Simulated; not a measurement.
Here is the system:

InPt3:
Space group Pm-3m (No. 221); a = b = c = 4.0487 Å, α = β = γ = 90.00°

| atom | site | symmetry | x | y | z |
|---|---|---|---|---|---|
| In | 1a | m-3m | 0.0000 | 0.0000 | 0.0000 |
| Pt | 3c | 4/mm.m | 0.0000 | 0.5000 | 0.5000 |

This is the PBE-relaxed structure.

All from plane-wave PAW PBE, unless another level is named. Give the formation energy from the elements (no fitted shifts).

-35 kJ/mol of atoms.

Next, the density of states at the Fermi level?

0.87 states/eV per atom (mean over ±0.08 eV).

The first step of the workflow began from a Materials Project structure, measured or hypothetical; the Crystallography Open Database files this formula in space group No. 221, but the cells were not matched. Its standing as an ambient phase is unchecked. Symmetry was held in the PBE relaxation; its stability against distortions is not shown here. The run is not spin-polarised. The references are the lowest solids computed at this level, not always the standard phases. Scalar-relativistic: spin–orbit coupling is off unless named, which matters more the heavier the elements.

Potentials: the earlier of the program's two PAW sets.
